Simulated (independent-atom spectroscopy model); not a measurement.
Simulated: angle-resolved photoelectron peak ratio of a uniform film on a substrate, with effective attenuation lengths from TPP-2M inelastic mean free paths (nominal band gaps) corrected for elastic scattering by the single-scattering albedo, Dirac-Hartree-Slater cross sections, magic-angle geometry in the dipole approximation. Angles are from the surface normal. Film Be (1.72 g/cm³) on SiO₂ (2.2 g/cm³), photon energy 1253.6 eV, peaks Be 1s (film) and O 1s (substrate).

Attenuation lengths: 2.66 nm for the film peak in the film, 1.83 nm for the substrate peak in the film and 2.05 nm in the substrate.

Q: The model is R = R∞·[1 − exp(−d/(L_f cos θ))]/exp(−d/(L_s cos θ)), with L_f and L_s the lengths of the film and substrate peaks in the film, and R∞ = 0.2372 the ratio of the two bulk signals. How thick is the film?

```csv
emission angle (°),film/substrate ratio
0,0.662
10,0.684
20,0.754
30,0.901
40,1.20
45,1.46
50,1.87
55,2.59
```

A: d = 2.7 nm. At normal emission 1 − exp(−d/L_f) = 0.637 and exp(−d/L_s) = 0.228, which gives R ≈ 0.662.
